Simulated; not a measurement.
Be2BiSb3: balancing the decomposition

All numbers below come from DFT PBE, scalar-relativistic, plane waves, PAW. All cells share a 420 eV cutoff and Γ-centred k meshes spaced at most about 0.3 Å⁻¹ (about 0.25 or finer for metals, 2π included). No spin polarisation.

The zero of energy is the elements' standard structures at the same level; no fitted shifts are applied.

All energies are static (0 K, no zero-point motion). Spin–orbit coupling, which can matter for Bi and Sb, is left out.

A trial structure of Be2BiSb3 (reached from: ordered mixture on the cation sites of rock salt; relaxed: space group P-3m1 (No. 164), a = 3.901 Å, c = 10.245 Å) has a formation energy of 0.304 eV/atom. At its composition the lowest mixture among the elements and 2 reference phases computed alike (others may be missing) consists of these:

| phase | source | ΔE_f (eV/atom) |
| --- | --- | --- |
| Be (solid) | element | 0.000 |
| Sb (solid) | element | -0.002 |
| BiSb (R3m) | Materials Project | -0.008 |

The lowest database cell of Sb (-0.002) lies slightly below the reference, hence the non-zero entry.

Task: Write the balanced decomposition and find its energy per atom, per formula unit and per mole of formula units.

Result: Balancing Be, Bi and Sb gives Be2BiSb3 → 2 Be + 2 Sb + BiSb. The left side holds 6 atoms, and the products take 2/6 (Be), 2/6 (Sb) and 2/6 (BiSb) of them. The mixture therefore lies at 2/6 × (0.000) + 2/6 × (-0.002) + 2/6 × (-0.008) = -0.003 eV/atom. The reaction energy is -0.003 − (0.304) = -0.307 eV/atom. Times 6 atoms that is -1.842 eV per Be2BiSb3, and times 96.485 it is -178 kJ per mole of Be2BiSb3. Decomposition is downhill, so the trial structure is unstable against this mixture.
